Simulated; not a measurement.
# AlNi, first-principles data

AlNi:
```
CELL_PARAMETERS angstrom
      0.00000     2.39959     2.39959
      2.39959     0.00000     2.39959
      2.39959     2.39959     0.00000
ATOMIC_POSITIONS crystal
  Ni 0.00000 0.00000 0.00000
  Al 0.50000 0.50000 0.50000
```

Space group Fm-3m (No. 225), rock salt; conventional cell a = 4.799 Å, b = 4.799 Å, c = 4.799 Å, α = 90.00°, β = 90.00°, γ = 90.00°.

Method: DFT-PBEsol with PAW potentials. Structure relaxed to zero pressure with the same functional. Other levels are named where they apply.

**Cell and energy**

```yaml
volume_per_atom: 13.82 Å³
density: 5.15 g/cm³
Formation energy from the elements (no fitted shifts): 0.002 eV/atom
```

**Electronic structure**

```yaml
electronic_character: metallic (no gap)
Density of states at the Fermi level: 0.36 states/eV per atom (mean over ±0.08 eV)
```

**Magnetism**

```yaml
magnetic_order: non-magnetic (starting moments vanished)
```

**Mechanics**

```yaml
Bulk modulus (Birch–Murnaghan fit): 121 GPa
Pressure derivative B′: 4.3
Elastic constants (relaxed ions, GPa): C11 = 254, C12 = 55.2, C44 = -29.3
mechanical_stability: unstable (C has a negative eigenvalue)
```

**Phonons**

```yaml
highest_zone_centre_frequency: 35.5 meV
zone_centre_stability: no imaginary mode at Γ
```

The start of the workflow was typed in or built on a structure type; neither database checked (COD, Materials Project) lists it. It is not the phase usual at ambient conditions (space group No. 221). The cell was relaxed with PBEsol under the symmetry of its start. The workflow began spin-polarised and lost its moments. As this level gives no gap, shear constants depend on the k-mesh and smearing (Fermi–Dirac, 0.1 eV here). As this level gives no gap, phonon frequencies hold no LO–TO term and depend on the k-mesh and smearing (Fermi–Dirac, 0.1 eV here). The references are the lowest solids computed at this level, not always the standard phases.

Potentials: the earlier of the program's two PAW sets. The files were generated under PBE; for other functionals the program regenerates the frozen cores, and for LDA and PBEsol the local potential too.
